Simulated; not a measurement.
Na$_{3}$SbSe$_{4}$ in space group I-43m (No. 217; Na on 6b, Sb on 2a, Se on 8c), plane-wave PAW LDA. The conduction-band minimum lies at H, with 1 equivalent valley. Second derivatives d²E/dk² of the lowest band at one valley (eV·Å²), along Cartesian directions:

```csv
direction,d²E/dk²
[100],17.10
[010],17.10
[001],17.10
[110],17.10
[101],17.10
[011],17.10
```

Problem. Find the principal effective masses, the density-of-states mass and the conductivity mass.

Solution. Off-diagonal terms follow from H_xy = H[110] − (H_xx + H_yy)/2, and m*/mₑ = 7.620 eV·Å² over each eigenvalue: 0.45, 0.45, 0.45. One valley's DOS mass (m₁m₂m₃)^(1/3) = 0.45, conductivity mass 3/(Σ 1/mᵢ) = 0.45 mₑ.

Problem. What effective density of states Nc follows at 300 K for parabolic valleys?

Solution. Nc = 2.509e19 × 1 × (0.45)^(3/2) ≈ 7.6e18 cm⁻³.

The first step of the workflow began from a Materials Project structure, measured or hypothetical; the Crystallography Open Database files this formula in space group No. 217, but the cells were not matched. Whether it is the stable phase at ambient conditions was not checked. The LDA relaxation kept the symmetry of its start; of distortions, only those at the zone centre were tested. Scalar-relativistic: spin–orbit coupling is off unless named, which matters more the heavier the elements.

Potentials: the later of the program's two PAW sets.

Edges and masses are those of Kohn–Sham bands, whose gap is no quasiparticle gap.
